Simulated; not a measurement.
C:
```yaml
crystal:
  lattice:
    - [6.84931, 0.00000, 0.00000]
    - [-3.42466, 5.93168, 0.00000]
    - [0.00000, 0.00000, 26.00000]
  atoms:
    - { symbol: C, position: [0.20679, 0.00000, 0.50000] }
    - { symbol: C, position: [0.20679, 0.20679, 0.50000] }
    - { symbol: C, position: [0.00000, 0.20679, 0.50000] }
    - { symbol: C, position: [0.79321, 0.00000, 0.50000] }
    - { symbol: C, position: [0.79321, 0.79321, 0.50000] }
    - { symbol: C, position: [0.00000, 0.79321, 0.50000] }
    - { symbol: C, position: [0.41150, 0.00000, 0.50000] }
    - { symbol: C, position: [0.41150, 0.41150, 0.50000] }
    - { symbol: C, position: [0.00000, 0.41150, 0.50000] }
    - { symbol: C, position: [0.58850, 0.00000, 0.50000] }
    - { symbol: C, position: [0.58850, 0.58850, 0.50000] }
    - { symbol: C, position: [0.00000, 0.58850, 0.50000] }
```
Free-standing layer in the xy plane with vacuum along z and no interaction between images.

Relaxed with r²SCAN+D4.

### Question
Tabulate the total density of states from r²SCAN+D4 (plane waves, PAW).

### Answer
States/eV per cell of 12 atoms, means over 0.25 eV bins, energy of the bin centre from the valence-band maximum.

```tsv
E (eV)	total
-7.85	1.88
-7.60	4.24
-7.35	0.00
-7.10	0.00
-6.85	0.15
-6.60	7.44
-6.35	10.38
-6.10	3.99
-5.85	2.04
-5.60	0.00
-5.35	0.00
-5.10	3.58
-4.85	2.96
-4.60	4.03
-4.35	3.27
-4.10	1.47
-3.85	0.64
-3.60	0.09
-3.35	0.71
-3.10	3.87
-2.85	10.38
-2.60	6.26
-2.35	6.12
-2.10	4.94
-1.85	6.52
-1.60	1.26
-1.35	0.75
-1.10	0.79
-0.85	1.27
-0.60	2.52
-0.35	1.84
-0.10	0.75
0.15	0.00
0.40	0.00
0.65	0.60
0.90	1.47
1.15	2.42
1.40	1.31
1.65	0.79
1.90	0.51
2.15	0.61
2.40	0.97
2.65	1.94
2.90	1.41
3.15	1.02
3.40	0.86
3.65	0.74
3.90	0.69
4.15	3.77
4.40	3.90
4.65	5.51
4.90	10.53
5.15	4.72
```

Space group P6/mmm (γ-graphyne-type). The layer was typed in or built on a layer type; whether it exists free-standing was not checked. It is flat by the symmetry kept. The cell was relaxed with r²SCAN+D4 under the symmetry of its start; whether a distortion lowers the energy is not shown.

Potentials: the later of the program's two PAW sets.
